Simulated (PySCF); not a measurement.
A molecule has these computed properties:

| Item | Value |
|---|---|
| mean static polarisability (r2SCAN/def2-TZVPD, PySCF; gas phase, geometry r2SCAN-D4/def2-TZVPD) | 52.1 bohr³ |
| mean static polarisability (CAM-B3LYP/def2-TZVPD, PySCF; gas phase, geometry r2SCAN-D4/def2-TZVPD) | 51.3 bohr³ |
| dipole moment (r2SCAN/def2-TZVPD, PySCF; gas phase, geometry r2SCAN-D4/def2-TZVPD) | 0.02 D |
| highest occupied level (r2SCAN/def2-TZVPD, PySCF; gas phase, geometry r2SCAN-D4/def2-TZVPD) | -7.34 eV |
| highest occupied level (CAM-B3LYP/def2-TZVPD, PySCF; gas phase, geometry r2SCAN-D4/def2-TZVPD) | -9.37 eV |
| orbital gap (CAM-B3LYP/def2-TZVPD, PySCF; gas phase, geometry r2SCAN-D4/def2-TZVPD) | 9.30 eV |
| dipole moment (CAM-B3LYP/def2-TZVPD, PySCF; gas phase, geometry r2SCAN-D4/def2-TZVPD) | 0.17 D |
| orbital gap (r2SCAN/def2-TZVPD, PySCF; gas phase, geometry r2SCAN-D4/def2-TZVPD) | 6.04 eV |

**Question.** To which candidate do these values belong?
(A) BiI2 (SMILES [I][Bi][I], multiplicity 2)
(B) HI (SMILES I)
(C) HBeI (SMILES [BeH][I])
(D) GeI2 (SMILES [I][Ge][I])

**Answer.** C, HBeI (SMILES [BeH][I]). The others differ: GeI2 (SMILES [I][Ge][I]) has dipole moment 1.37 D (r2SCAN/def2-TZVPD, PySCF; gas phase, geometry B3LYP-D3(BJ)/def2-SVP) and orbital gap 2.55 eV (r2SCAN/def2-TZVPD, PySCF; gas phase, geometry B3LYP-D3(BJ)/def2-SVP); HI (SMILES I) has dipole moment 0.47 D (r2SCAN/def2-TZVPD, PySCF; gas phase, geometry PBE0-D3(BJ)/def2-TZVPD) and dipole moment 0.45 D (CAM-B3LYP/def2-TZVPD, PySCF; gas phase, geometry B3LYP-D3(BJ)/def2-TZVPD); BiI2 (SMILES [I][Bi][I], multiplicity 2) has dipole moment 2.84 D (CAM-B3LYP/def2-TZVPD, PySCF; gas phase, geometry PBE0-D3(BJ)/def2-SVP) and mean static polarisability 126 bohr³ (CAM-B3LYP/def2-TZVPD, PySCF; gas phase, geometry PBE0-D3(BJ)/def2-SVP).
